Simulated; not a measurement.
ZrGeTe in space group P4/nmm (No. 129; Ge on 2a, Te on 2c, Zr on 2c), PBE in a plane-wave PAW code, all energies at zero smearing, with the estimated change up to a 700 eV cutoff added, with one set of potentials and settings (totals compare only within such a set). Cell of 6 atoms (2 Ge, 2 Te, 2 Zr): -30922.313 eV.

```json
[
 {"element": "Ge", "reference phase": "Fd-3m, 2 atoms in the cell", "E (eV/atom)": "-4294.9847"},
 {"element": "Te", "reference phase": "P3_221, 3 atoms in the cell", "E (eV/atom)": "-6979.9590"},
 {"element": "Zr", "reference phase": "P6_3/mmc, 2 atoms in the cell", "E (eV/atom)": "-4183.8362"}
]
```

Formation energy per atom, worked out: (-30922.313 − 2×(-4294.9847) − 2×(-6979.9590) − 2×(-4183.8362))/6 = -0.792 eV/atom (-76 kJ per mol of atoms), at 0 K, without zero-point energy or fitted corrections.

The workflow started from an entry of the Crystallography Open Database (COD). Whether it is the stable phase at ambient conditions was not checked. The PBE relaxation kept the symmetry of its start; whether a distortion lowers the energy is not shown. The run is not spin-polarised. The references are the lowest solids computed at this level, not always the standard phases. Scalar-relativistic: spin–orbit coupling is off unless named, which matters more the heavier the elements.

Potentials: the later of the program's two PAW sets.
